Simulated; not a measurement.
Nb3P4 and its competing phases

Level of theory: DFT PBE, scalar-relativistic, plane waves, PAW. All cells share a 420 eV cutoff and Γ-centred k meshes spaced at most about 0.3 Å⁻¹ (about 0.25 or finer for metals, 2π included). No spin polarisation.

Energies over the elements count from the elements' standard structures at the same level, with no fitted energy shifts. The references include black phosphorus.

All energies are static (0 K, no zero-point motion). The reference form of P is held partly by dispersion forces, which this level lacks.

The competitors are the elements and 6 reference phases of this chemical system (from databases or known types: Nb2P, Nb3P, Nb5P3, Nb7P4, NbP, NbP2), relaxed at the same level; other known phases may be missing.

The candidate was reached from: random cell.

```cif
data_structure
_symmetry_space_group_name_H-M 'Pm-3m'
_symmetry_Int_Tables_number 221
_cell_length_a 5.0208
_cell_length_b 5.0208
_cell_length_c 5.0208
_cell_angle_alpha 90.000
_cell_angle_beta 90.000
_cell_angle_gamma 90.000
_cell_volume 126.56
loop_
_atom_site_label
_atom_site_type_symbol
_atom_site_symmetry_multiplicity
_atom_site_Wyckoff_symbol
_atom_site_fract_x
_atom_site_fract_y
_atom_site_fract_z
_atom_site_occupancy
Nb1 Nb 3 c 0.00000 0.50000 0.50000 1
P1 P 3 d 0.50000 0.00000 0.00000 1
P2 P 1 b 0.50000 0.50000 0.50000 1
```

The lowest competing mixture at this composition:

| phase | space group | source | share of atoms | ΔE_f (eV/atom) |
| --- | --- | --- | --- | --- |
| NbP | I4_1md (No. 109) | Materials Project | 0.5714 | -1.039 |
| NbP2 | C2/m (No. 12) | Materials Project | 0.4286 | -0.729 |

Question: What are the hull's energy here, the candidate's formation energy and its margin?

Answer: The hull lies at -0.906 eV/atom, the weighted sum of the last column. The candidate has -0.485 eV/atom, which is 0.42 eV/atom above it. The candidate matches no cell in the subsets of the Crystallography Open Database and the Materials Project at hand. The margin is far too high for a likely synthesis.
